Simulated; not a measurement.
SiRu in space group P2_13 (No. 198; Si on 4a, Ru on 4a), r²SCAN in a plane-wave PAW code: ε∞ = 34.6, cell volume 104.25 Å³. Infrared-active transverse modes:

```csv
ω_TO (cm⁻¹),oscillator strength S_xx (e²/amu)
201.6,0.1645
262.8,0.001342
305.7,1.032
318.3,1.219
446.0,1.008
```

**Question.** Compute the static dielectric constant.

**Answer.** Each mode adds (4.921e7/V) S/ω²: 1.91, 0.01, 5.21, 5.68, 2.39. So ε0 = 49.8.

The r²SCAN relaxation kept the symmetry of its start; phonons on a q-mesh show no instability. The run is not spin-polarised. Spin–orbit coupling is left out wherever it is not named.

Potentials: the earlier of the program's two PAW sets.
